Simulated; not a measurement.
# What moves the field gradients of ReSbO6?

Cell of run 1: a computed structure from the Materials Project (it need not be an observed phase), atoms as given.

Space group P2_1/m (No. 11); a = 5.2164, b = 7.3823, c = 5.3635 Å, β = 90.02°.

| site | Wyckoff | site symmetry | x | y | z |
| --- | --- | --- | --- | --- | --- |
| Re | 2b | -1 | 0.5000 | 0.5000 | 0.0000 |
| Sb | 2c | -1 | 0.0000 | 0.5000 | 0.5000 |
| O5 | 4f | 1 | 0.6893 | 0.5498 | 0.7124 |
| O6 | 4f | 1 | 0.7927 | 0.9504 | 0.1909 |
| O11 | 2e | m | 0.1200 | 0.7500 | 0.5230 |
| O13 | 2e | m | 0.5853 | 0.2500 | 0.9837 |

One atom of each set is listed.

All runs are DFT with the program (plane waves and PAW, scalar-relativistic unless spin–orbit coupling is named, Γ-centred meshes, Fermi–Dirac smearing where given) in this cell.

Run 1: PBE, gradients read without the response of the cores, atoms as given; 420 eV, 5×4×5 k-points, smearing 0.02 eV.
Run 2: r2SCAN, gradients read without the response of the cores, atoms as given; 500 eV, 5×4×5 k-points, smearing 0.02 eV.
Run 3: LDA, gradients read without the response of the cores, atoms as given; 420 eV, 5×4×5 k-points, smearing 0.02 eV; the PAW files are those made for PBE.

```csv
run,Re V_zz (η),Sb V_zz (η),O13 V_zz (η)
1,12.66 (0.08),-9.89 (0.19),6.33 (0.18)
2,?,?,?
3,12.44 (0.08),-9.91 (0.20),5.96 (0.20)
```

V_zz in 10²¹ V/m²; 3 of the 6 sets of like atoms are followed.

(1) Estimate the row of run 2.

Answers

(1) Re: 13.24 (0.11); Sb: -10.39 (0.17); O13: 6.63 (0.16). It lies nearest to run 1, from whose tensors on these sites it differs by 0.60 at most (largest principal value of the difference, on Re).

Leaving out spin–orbit coupling shifts gradients on Re by a few per cent, and by more where contributions nearly cancel. In runs 1, 2, 3 the atoms aren't at the calculated equilibrium (largest force 0.51, 0.67, 0.79 eV/Å). The cell isn't the equilibrium one in runs 2, 3 (calculated pressure -9, -12 GPa), and the entry's cell may itself be off.

Timing: 3 timed runs behind this (inputs of 16 atoms) took 74 s to 3.2 min of wall time each, on one thread of Intel Xeon Platinum 8259CL (Skylake/Cascade Lake). Launch command: `dft run input.yaml --threads 1 --pin off --max-ram 3072MiB --backend cpu --events-out ev --progress --plain --runs-dir out`. The hosts were shared, so the times are rough. The program was a development build.
